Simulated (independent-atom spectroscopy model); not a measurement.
Simulated: specular X-ray reflectivity by Parratt recursion with Névot-Croce roughness and Henke factors; no beam divergence or background; θ is the grazing angle of incidence, not 2θ. Photon energy 6930.3 eV (λ = 1.7890 Å).

Question: A film of La lies on SrTiO₃ (density 5.12 g/cm³, roughness 0.28 nm). What thickness, density and surface roughness give this curve?

(θ (°), log₁₀ R): (0.080, -0.05), (0.110, -0.07), (0.140, -0.09), (0.170, -0.11), (0.200, -0.14), (0.230, -0.18), (0.260, -0.22), (0.290, -0.29), (0.320, -0.41), (0.350, -0.62), (0.380, -0.90), (0.410, -1.09), (0.440, -1.30), (0.470, -1.52), (0.500, -1.60), (0.530, -1.73), (0.560, -1.95), (0.590, -2.04), (0.620, -2.05), (0.650, -2.20), (0.680, -2.40), (0.710, -2.43), (0.740, -2.42), (0.770, -2.55), (0.800, -2.75), (0.830, -2.78), (0.860, -2.73), (0.890, -2.82), (0.920, -3.04), (0.950, -3.10), (0.980, -3.02), (1.010, -3.06), (1.040, -3.26), (1.070, -3.40), (1.100, -3.30), (1.130, -3.28), (1.160, -3.43), (1.190, -3.65), (1.220, -3.60), (1.250, -3.50), (1.280, -3.58), (1.310, -3.82), (1.340, -3.89), (1.370, -3.75), (1.400, -3.74), (1.430, -3.94), (1.460, -4.14), (1.490, -4.03), (1.520, -3.93), (1.550, -4.03), (1.580, -4.30), (1.610, -4.33), (1.640, -4.16), (1.670, -4.16), (1.700, -4.37), (1.730, -4.59), (1.760, -4.44), (1.790, -4.32), (1.820, -4.44), (1.850, -4.73)

Answer: The curve was made with thickness 37.3 nm, density 5.32 g/cm³ and roughness 0.46 nm. In a fit the fringe spacing fixes the thickness, the fringe contrast, and the critical angle where the film's is the higher one, the density, and the decay at high angle the roughness. Three successive clear minima on this grid, from 1.46° to 1.73°, give λ/(2Δsin θ) ≈ 38 nm without a refraction correction.
